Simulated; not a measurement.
YN (rock salt, Fm-3m) at seven volumes, PBE (plane waves, PAW), scaled uniformly. One row is withheld.

```
V (Å³/atom)  P (GPa)
-----------  -------
13.432         18.34
13.875         11.24
14.317             ?
14.760          0.00
15.203         -4.43
15.646         -8.21
16.089        -11.44
```

Q: Fit the shown pressures and predict the withheld one.

A: P = (3/2)B₀(x^(7/2) − x^(5/2))[1 + (3/4)(B′ − 4)(x − 1)] with x = (V₀/V)^(2/3). Least squares on the six rows gives V₀ = 14.760 Å³/atom, B₀ = 159 GPa, B′ = 4.24. At V = 14.317, x = 1.0205 and P = 5.17 GPa. The run itself gave 5.18 GPa.

Symmetry was held in the PBE relaxation. No spin polarisation was allowed.

Potentials: the later of the program's two PAW sets.
